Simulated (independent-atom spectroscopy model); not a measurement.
# Ga₂CuAgTe₂Se₂: electron backscattering and penetration

Material: Ga₂CuAgTe₂Se₂, density 5.553 g/cm³ (from a DFT-relaxed cell). Monte Carlo simulation with 6000 electron tracks, free-atom Dirac elastic cross sections and the Joy-Luo stopping power; no straggling, secondaries or channelling.

Beam tilt 45° from the normal.

```
beam (keV)  backscatter coefficient  mean exit energy / beam energy  depth holding 99 % of tracks (nm)  median deposition depth (nm)  radius holding 90 % of exits (nm)
         3                     0.45                            0.73                                 86                            22                                 47
        15                     0.45                            0.76                               1000                           280                                580
        20                     0.47                            0.77                               1600                           460                                950
```

Run: 1.1 s of CPU time on 1 thread of Intel(R) Xeon(R) Processor @ 2.60GHz (shared host), peak memory 0.87 GiB.
